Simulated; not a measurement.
ZnAu:
Space group Pm-3m (No. 221); a = 3.1865 Å, b = 3.1865 Å, c = 3.1865 Å, α = 90.00°, β = 90.00°, γ = 90.00°

```json
[
 {"atom": "Zn", "site": "1b", "symmetry": "m-3m", "x": "0.5000", "y": "0.5000", "z": "0.5000"},
 {"atom": "Au", "site": "1a", "symmetry": "m-3m", "x": "0.0000", "y": "0.0000", "z": "0.0000"}
]
```

Relaxed with PBE.

**Question.** Decompose the optical modes at the zone centre into irreducible representations, and say which are infrared and Raman allowed.

**Answer.** Point group m-3m: Γ_opt = T1u. Infrared: T1u. Raman: none.

**Question.** Assign frequencies (DFPT, plane-wave PAW PBE).

**Answer.** T1u 129 cm⁻¹.

The PBE relaxation kept the symmetry of its start; of distortions, only those at the zone centre were tested. As this level gives no gap, phonon frequencies hold no LO–TO term and depend on the k-mesh and smearing (Fermi–Dirac, 0.1 eV here). Scalar-relativistic: spin–orbit coupling is off unless named, which matters more the heavier the elements.

Potentials: the later of the program's two PAW sets.
